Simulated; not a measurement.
# Is this TeWS4 stable against decomposition?

Computed with an electronic-structure code, DFT PBE, scalar-relativistic, plane waves, PAW. Settings: cutoff 420 eV, Γ-centred meshes spaced at most about 0.3 Å⁻¹ (2π included), Gaussian smearing. No spin polarisation.

Formation energies are uncorrected and refer to the elements' standard structures at the same level.

Temperature and zero-point effects are left out. No dispersion correction is applied, so the spacing and binding between layers, chains or molecules are poorly described (WS2 P6_3/mmc). Spin–orbit coupling, which can matter for Te and W, is left out. The reference forms of S and Te are held partly by dispersion forces, which this level lacks.

The competitors are the elements and 9 reference phases of this chemical system (from databases or known types, among them Te2W, Te3W, Te3W2S, TeW, TeW2S3, TeWS, WS, WS2), relaxed at the same level; other known phases may be missing.

The candidate was reached from: PrYFe4 type (F-43m) distorted into a subgroup.

```
Te W S
1.0
    -4.01641    4.01641    2.80174
     4.01641   -4.01641    2.80174
     4.01641    4.01641   -2.80174
Te W S
1 1 4
Direct
  0.75000 0.25000 0.50000
  0.00000 0.00000 0.00000
  0.05141 0.12429 0.69773
  0.64632 0.94859 0.07287
  0.42656 0.35368 0.30227
  0.87571 0.57344 0.92713
```

Q: Is it stable, and against what?

A: Not stable. Its formation energy is -0.125 eV/atom. The lowest competing mixture at this composition is this:

```json
{"phase": "Te", "space group": "-", "source": "element", "share of atoms": "0.1667", "ΔE_f (eV/atom)": "0.000"}
{"phase": "S", "space group": "-", "source": "element", "share of atoms": "0.3333", "ΔE_f (eV/atom)": "-0.0011"}
{"phase": "WS2", "space group": "P6_3/mmc (No. 194)", "source": "Materials Project", "share of atoms": "0.5000", "ΔE_f (eV/atom)": "-0.833"}
```

The lowest database cell of S (-0.0011) lies slightly below the reference, hence the non-zero entry.

The mixture lies at -0.417 eV/atom, and the candidate lies 0.29 eV/atom above it. The candidate matches no cell in the subsets of the Crystallography Open Database and the Materials Project at hand. The margin is far too high for a likely synthesis.
